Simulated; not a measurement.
Hypothetical Ga2O3 (space group Cc): energy against volume

hypothetical Ga2O3 (space group Cc)

```yaml
crystal:
  lattice:
    - [5.03350, -2.87448, 0.00000]
    - [5.03350, 2.87448, 0.00000]
    - [-3.17795, 0.00000, 5.03106]
  atoms:
    - { symbol: Ga, position: [0.99432, 0.17440, 0.51407] }
    - { symbol: Ga, position: [0.17440, 0.99432, 0.01407] }
    - { symbol: Ga, position: [0.68133, 0.80712, 0.50491] }
    - { symbol: Ga, position: [0.80712, 0.68133, 0.00491] }
    - { symbol: O, position: [0.03613, 0.30070, 0.88423] }
    - { symbol: O, position: [0.30070, 0.03613, 0.38423] }
    - { symbol: O, position: [0.86840, 0.88041, 0.87139] }
    - { symbol: O, position: [0.88041, 0.86840, 0.37139] }
    - { symbol: O, position: [0.43994, 0.73421, 0.85044] }
    - { symbol: O, position: [0.73421, 0.43994, 0.35044] }
```

Equation-of-state scan: isotropic scaling of the cell above, V₀ being its volume. The atoms relax within the cell's symmetry.

Computed with PBE (plane waves to 420 eV, PAW, scalar-relativistic). k mesh 7×7×7 (Γ-centred), Fermi-Dirac smearing 0.05 eV. E stands for the smeared free energy. Stress and pressure are positive under compression. With the shape held, the modulus is that of even scaling; a crystal free to change shape is softer. Ga2O3 was placed on the given prototype; in this space group it isn't among the measured cells at hand, so it is a hypothetical phase, unless it forms under other conditions; the measured ambient cells at hand have space group No. 12 or 33 or 167. Ga2O3 was relaxed with its symmetry unable to fall. ΔE is measured from the relaxed starting cell.

```
V/V₀   ΔE (meV/atom)  P (GPa)
-----  -------------  -------
0.900           32.6     6.97
0.920           21.1     5.71
0.940           11.9     4.34
0.960            5.3     2.92
0.980            1.3     1.46
1.000            0.0     0.00
1.020            1.3    -1.45
1.040            5.2    -2.86
1.060           11.7    -4.23
1.080           20.5    -5.51
1.100           31.6    -6.73
```

Key numbers:

```yaml
pressure_at_the_smallest_volume: 6.97 GPa
energy_cost_of_the_largest_compression: 32.6 meV/atom
energy_cost_of_the_largest_expansion: 31.6 meV/atom
Bulk modulus at fixed cell shape B₀ (third-order Birch-Murnaghan fit): 71.9 GPa
Pressure derivative B₀′ (fit): -0.5
equilibrium_volume_of_the_fit: 14.56 Å³/atom
Pressure for 5 % compression (fit): 3.6 GPa
```

(Under strain, the slope of the energy per volume gives the stress and its curvature an elastic modulus.)
